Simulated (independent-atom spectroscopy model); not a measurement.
**HoNiB₄: ion backscattering**

Material: HoNiB₄, density 7.462 g/cm³ (from a DFT-relaxed cell). Simulated ion backscattering from a thin film (Rutherford cross sections with L'Ecuyer screening, mean atomic weights, no energy loss or resonances); ideal resolution, and atoms about as light as the ion give no peak.

Conditions: 0.1 MeV ¹H ions, scattering angle 120°.

```csv
energy (keV),assignment,relative intensity,kinematic factor,cross section (b/sr)
75.5,B,2.5,0.7554,5.68
95.0,Ni,19.3,0.9498,173
98.2,Ho,100.0,0.9818,895
```

Question: How do the shares of the listed intensity compare with the atomic fractions?

Answer: Ho: 82.1 % of the intensity, 16.7 % of the atoms; Ni: 15.8 % of the intensity, 16.7 % of the atoms; B: 2.1 % of the intensity, 66.7 % of the atoms. The Rutherford cross section grows roughly as Z².
